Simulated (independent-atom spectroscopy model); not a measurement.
# Angle-resolved photoemission from 0.62 nm GaAs on SiC

Simulated: angle-resolved photoelectron peak ratio of a uniform film on a substrate, with effective attenuation lengths from TPP-2M inelastic mean free paths (nominal band gaps) corrected for elastic scattering by the single-scattering albedo, Dirac-Hartree-Slater cross sections, magic-angle geometry in the dipole approximation. Angles are from the surface normal. Film GaAs (5.16 g/cm³) on SiC (3.21 g/cm³), photon energy 1486.7 eV, peaks Ga 2p3/2 (film) and C 1s (substrate).

Attenuation lengths: 0.838 nm for the film peak in the film, 2.15 nm for the substrate peak in the film and 2.32 nm in the substrate.

The ratio is R = R∞·[1 − exp(−d/(L_f cos θ))]/exp(−d/(L_s cos θ)), with L_f and L_s the first two lengths and R∞ = 3.459 the ratio of the bulk signals, which holds the third.

| emission angle (°) | film/substrate ratio |
| --- | --- |
| 0 | 2.41 |
| 10 | 2.45 |
| 20 | 2.56 |
| 30 | 2.77 |
| 40 | 3.12 |
| 45 | 3.37 |
| 50 | 3.70 |
| 55 | 4.14 |
